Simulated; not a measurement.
This cell of LaTaO4 (space group Cmc2_1) is off equilibrium:

```
LaTaO4
1.0
    1.95803    -7.22927     0.00000
    1.95803     7.22927     0.00000
    0.00000     0.00000     5.55795
La Ta O
2 2 8
Direct
  0.82902   0.17081   0.16776
  0.17098   0.82919   0.66776
  0.58602   0.41416   0.21653
  0.41398   0.58584   0.71653
  0.91360   0.08696   0.74941
  0.08640   0.91304   0.24941
  0.45805   0.52311   0.06232
  0.54195   0.47689   0.56232
  0.71448   0.31387   0.42379
  0.28552   0.68613   0.92379
  0.64405   0.31339   0.94679
  0.35595   0.68661   0.44679
```

Calculation: LDA (plane waves to 420 eV, PAW, scalar-relativistic). k mesh 7×7×5 (Γ-centred), Fermi-Dirac smearing 0.05 eV. Stress and pressure are positive under compression. LaTaO4 is run without spin polarisation. LaTaO4 was relaxed with its symmetry unable to fall. Spin-orbit coupling is left out, though Ta is heavy.

### Question
Predict the force on every atom, in eV/Å.

### Answer
```tsv
atom	Fx	Fy	Fz
La1	0.019	-0.013	-0.017
La2	-0.019	0.013	-0.017
Ta3	-0.025	-0.015	-0.005
Ta4	0.025	0.015	-0.005
O5	-0.007	-0.014	0.000
O6	0.007	0.014	0.000
O7	0.231	-0.007	-0.005
O8	-0.231	0.007	-0.005
O9	-0.349	0.002	-0.037
O10	0.349	-0.002	-0.037
O11	0.525	0.016	0.064
O12	-0.525	-0.016	0.064
```

### Question
What is the stress tensor (GPa)?

### Answer
```
   0.23     0.82     0.00
   0.82     0.00     0.00
   0.00     0.00     0.07
```
The pressure, a third of the trace, is 0.10 GPa.

(For displaced atoms, the force is minus the slope of the energy, and its curvature is a force constant, which sets phonon frequencies.)
